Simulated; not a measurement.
A hypothetical polymorph of SnSe in space group Pnma (No. 62; Sn on 4c, Se on 4c), relaxed from an MnP-type cell to 8.68 × 4.08 × 6.41 Å and not the layered GeS-type ground state of the same space group, at seven volumes, r²SCAN in a plane-wave PAW code, shape and atoms relaxed at each. One row is withheld.

| V (Å³/atom) | P (GPa) |
|---|---|
| 25.794 | ? |
| 26.645 | 1.67 |
| 27.495 | 0.74 |
| 28.345 | 0.00 |
| 29.196 | -0.56 |
| 30.046 | -0.97 |
| 30.896 | -1.24 |

Task: Fit the shown pressures and predict the withheld one.

Result: Third-order Birch–Murnaghan: P = (3/2)B₀(x^(7/2) − x^(5/2))[1 + (3/4)(B′ − 4)(x − 1)] with x = (V₀/V)^(2/3). Least squares on the six rows gives V₀ = 28.342 Å³/atom, B₀ = 21.10 GPa, B′ = 8.40. At V = 25.794, x = 1.0648 and P = 2.91 GPa. The run itself gave 2.77 GPa.

The r²SCAN relaxation kept the symmetry of its start. In the first relaxation, before the series at fixed volumes, the volume grew by 45 % from that of the MnP-type starting cell. Spin–orbit coupling is left out wherever it is not named.

Potentials: the later of the program's two PAW sets.
